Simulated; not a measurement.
Here is the system:

BP:
Space group F-43m (No. 216); a = b = c = 4.4905 Å, α = β = γ = 90.00°

| atom | site | symmetry | x | y | z |
|---|---|---|---|---|---|
| P | 4c | -43m | 0.2500 | 0.2500 | 0.2500 |
| B | 4a | -43m | 0.0000 | 0.0000 | 0.0000 |
(The calculation used a cell of 2 atoms; values per cell refer to that cell.)

This is the LDA-relaxed structure.

### Question
All from LDA in a plane-wave PAW code, unless another level is named. Give the electronic dielectric constant ε∞ (DFPT).

### Answer
9.18.

### Question
And the largest static χ(2) component?

### Answer
25 pm/V.

### Question
Next, the Born charges (a third of the trace)?

### Answer
P +0.64, B -0.64 e.

### Question
Next, the static dielectric constant ε0 (ions relaxed, cell fixed)?

### Answer
9.35.

Symmetry was held in the LDA relaxation; phonons on a q-mesh show no instability.

Potentials: the later of the program's two PAW sets.
